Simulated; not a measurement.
Given:

MnCuAs:
```cif
data_As2Cu2Mn2
_chemical_formula_sum 'Mn2 Cu2 As2'
_space_group_name_H-M_alt 'P 1'
_space_group_IT_number 1
_cell_length_a 3.68046
_cell_length_b 3.68046
_cell_length_c 6.40726
_cell_angle_alpha 90.000
_cell_angle_beta 90.000
_cell_angle_gamma 90.000
loop_
_space_group_symop_operation_xyz
  'x, y, z'
loop_
_atom_site_label
_atom_site_type_symbol
_atom_site_fract_x
_atom_site_fract_y
_atom_site_fract_z
_atom_site_occupancy
Mn1 Mn 0.00000 0.00000 0.15047 1
Mn2 Mn 0.50000 0.50000 0.84953 1
Cu1 Cu 0.00000 0.50000 0.50000 1
Cu2 Cu 0.50000 0.00000 0.50000 1
As1 As 0.00000 0.00000 0.77315 1
As2 As 0.50000 0.50000 0.22685 1
```
The run is spin-polarised.

This is the PBE-relaxed structure.

Problem. All from PBE in a plane-wave PAW code, unless another level is named. Give the magnetic order.

Solution. antiferromagnetic.

Space group P4/nmm. The first step of the workflow began from a Materials Project structure, measured or hypothetical; the Crystallography Open Database copy checked does not list it. Its standing as an ambient phase is unchecked. The cell was relaxed with PBE under the symmetry of its start, as lowered by the spin order; whether a distortion lowers the energy is not shown. Magnetic state: antiferromagnetic, chosen from 3 collinear starts compared on coarse meshes (ties went to the first, and starts can fall back to one state), not a proven ground state.

Potentials: the later of the program's two PAW sets.
